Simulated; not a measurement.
BeS (wurtzite, P6_3mc) under volume change, PBE in a plane-wave PAW code, shape and atoms relaxed at each volume.

```
V (Å³/atom)  E − E(relaxed) (meV/atom)  P (GPa)  gap on the k-mesh (eV)
-----------  -------------------------  -------  ----------------------
13.208                            39.5    10.44                    3.33
13.644                            16.7     6.44                    3.47
14.079                             4.0     2.99                    3.60
14.514                             0.0     0.00                    3.71
14.950                             3.6    -2.59                    3.80
15.385                            13.8    -4.83                    3.90
15.821                            29.6    -6.78                    3.99
```

What does a third-order Birch–Murnaghan fit give for V₀, B₀ and B′?

V₀ = 14.51 Å³/atom, B₀ = 92.6 GPa, B′ = 3.8.

How does the gap respond to pressure near equilibrium?

dE_g/d ln V ≈ 3.6 eV, so dE_g/dP = −(dE_g/d ln V)/B₀ ≈ -39 meV/GPa (for the gap sampled on this mesh).

The cell is a constructed one: a structure type filled with these elements; neither database checked (COD, Materials Project) lists it. COD files the formula under space group No. 216, so this cell is another polymorph or a model. Its standing as an ambient phase is unchecked. The PBE relaxation kept the symmetry of its start; its stability against distortions is not shown here.

Potentials: the later of the program's two PAW sets.
